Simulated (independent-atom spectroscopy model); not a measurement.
## Photoelectron survey of MgMnCo₃O₈

Material: MgMnCo₃O₈, density 4.647 g/cm³ (from a DFT-relaxed cell). Peak areas are calculated for a homogeneous solid (computed cross sections, dipole angular factors, TPP-2M paths, tabulated binding energies of the elements, no chemical shifts). The TPP-2M gap parameter is set to 0, which shortens the paths if the solid is an insulator. At this photon energy non-dipole terms are ignored and TPP-2M is extrapolated. Listed are full shells bound by more than 14 eV, with kinetic energy above 150 eV and area above 1 % of the strongest (a doublet is listed only if both partners pass the cuts on binding and kinetic energy, and then whole if its stronger partner passes 1 %); Auger lines and the 2s levels of N, O and F are left out, and shallow levels are bands in real solids.

Conditions: photon energy 2984.3 eV, 90° between source and analyser.

| binding energy (eV) | assignment | relative intensity |
| --- | --- | --- |
| 47.2 | Mn 3p | 5.0 |
| 58.9 | Co 3p3/2 | 14.3 |
| 59.9 | Co 3p1/2 | 7.5 |
| 82.3 | Mn 3s | 4.5 |
| 88.6 | Mg 2s | 2.8 |
| 101.0 | Co 3s | 16.8 |
| 532.0 | O 1s | 79.5 |
| 638.7 | Mn 2p3/2 | 24.1 |
| 649.9 | Mn 2p1/2 | 12.6 |
| 769.1 | Mn 2s | 25.0 |
| 778.1 | Co 2p3/2 | 100.0 |
| 793.2 | Co 2p1/2 | 52.2 |
| 925.1 | Co 2s | 85.6 |
| 1303.0 | Mg 1s | 33.9 |
